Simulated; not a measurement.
Cr2GaN:
```yaml
crystal:
  lattice:
    - [13.00494, 0.00000, 0.00000]
    - [0.00000, 2.93704, 0.00000]
    - [0.00000, 0.00000, 4.94889]
  atoms:
    - { symbol: Cr, position: [0.59027, 0.50000, 0.16520] }
    - { symbol: Cr, position: [0.40973, 0.50000, 0.83480] }
    - { symbol: Cr, position: [0.09027, 0.50000, 0.83480] }
    - { symbol: Cr, position: [0.90973, 0.50000, 0.16520] }
    - { symbol: Ga, position: [0.25000, 0.50000, 0.16376] }
    - { symbol: Ga, position: [0.75000, 0.50000, 0.83624] }
    - { symbol: N, position: [0.50000, 0.00000, 0.00000] }
    - { symbol: N, position: [0.00000, 0.00000, 0.00000] }
    - { symbol: Cr, position: [0.59027, 0.00000, 0.66520] }
    - { symbol: Cr, position: [0.40973, 0.00000, 0.33480] }
    - { symbol: Cr, position: [0.09027, 0.00000, 0.33480] }
    - { symbol: Cr, position: [0.90973, 0.00000, 0.66520] }
    - { symbol: Ga, position: [0.25000, 0.00000, 0.66376] }
    - { symbol: Ga, position: [0.75000, 0.00000, 0.33624] }
    - { symbol: N, position: [0.50000, 0.50000, 0.50000] }
    - { symbol: N, position: [0.00000, 0.50000, 0.50000] }
```
The run is spin-polarised; directions of the spins, atom by atom: ↑ ↑ ↑ ↑ 0 0 0 0 ↓ ↓ ↓ ↓ 0 0 0 0.

Relaxed with r²SCAN.

Problem. Give the Bader charges and basin volumes of the independent atoms, the unnamed program at the r²SCAN level (PAW).

Solution. 

```tsv
atom	Bader charge (e)	Bader volume (Å³)
Cr1	+1.06	10.0
Ga5	-0.53	17.2
N7	-1.59	10.0
```

Space group Cmcm. The workflow started from a Materials Project entry (that database holds measured and hypothetical structures alike); the Crystallography Open Database copy checked does not list it. Whether it is the stable phase at ambient conditions was not checked. The cell lies within 0.15 Å of space group P6_3/mmc, so the lower symmetry may be a remainder of the relaxation or due to the spin order. Symmetry was held in the r²SCAN relaxation, as lowered by the spin order; its stability against distortions is not shown here. Spin order of the final state: antiferromagnetic, chosen from 5 collinear starts compared on coarse meshes (ties went to the first, and starts can fall back to one state), not a proven ground state. The program gave a warning on the electronic state, which may not be the lowest. No Hubbard U is applied.

Potentials: the later of the program's two PAW sets.
